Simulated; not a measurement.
The elements of this relaxed trial crystal are hidden behind letters.

```
lattice vectors (Å)
   4.1555    0.0000    0.0000
   0.0000    4.1555    0.0000
   0.0000    0.0000    5.0910
fractional positions
X 0.0000 0.0000 0.9630
Z 0.5000 0.5000 0.4557
Q 0.5000 0.0000 0.4922
Q 0.5000 0.5000 0.0968
Q 0.0000 0.5000 0.4922
```

Method: DFT PBE, scalar-relativistic, plane waves, PAW. Plane waves to 420 eV, an 8×8×8 mesh through Γ for the 5-atom cell and 0.02 eV Gaussian smearing; no spin polarisation.

- Space group: P4mm (No. 99)
- Conventional cell: a = 4.155 Å, c = 5.091 Å
- Volume per atom: 17.58 Å³
- Density: 4.92 g/cm³
- Formation energy: −0.793 eV/atom
- Gap on the 8×8×8 mesh of the 5-atom cell: 0.57 eV

Energies are uncorrected and count from the elements' standard states at the same level.

**Question.** X is an s-block element of period 5, Z is a p-block element of period 5 and Q is a p-block element of period 2. Which elements are they?

**Answer.** X = Rb, Z = I, Q = O, so the formula is RbIO3. Density times volume gives a mean mass of 4.92 × 17.58/1.6605 = 52.1 u per atom, and this set has 52.1 u. Among the elements that the hints allow, noble gases aside, only these give it. Rb is surrounded by 8 O at 3.02–3.17 Å, 4 O at 3.40 Å and 8 I at 3.86–3.91 Å; I is surrounded by 1 O at 1.83 Å, 4 O at 2.09 Å, 1 O at 3.26 Å and 8 Rb at 3.86–3.91 Å; around O on a site of symmetry 2mm lie 2 I at 2.09 Å, 6 O at 2.89–2.94 Å, 2 Rb at 3.17 Å and 2 Rb at 3.40 Å; 1 more site not described.

Spin–orbit coupling, which can matter for I, is left out. Kohn–Sham gaps at this level usually fall short of measured ones. The missing spin–orbit coupling can work the other way here. A structure relaxed within its symmetry needn't be a true minimum.

Wall-clock times with 5 atoms in the input, where recorded: PBE single point, 9.5 s; PBE cell relaxation (3 runs), 87 s to 4.3 min each. They ran on one thread of Intel Xeon at 2.5 GHz (Skylake/Cascade Lake). Launch command: `dft run input.yaml --threads 1 --pin off --max-ram 2560MiB --backend cpu --events-out ev --progress --plain --runs-dir out`. The times give a sense of scale, and aren't a controlled comparison. The hosts were shared, and the program was a development build.
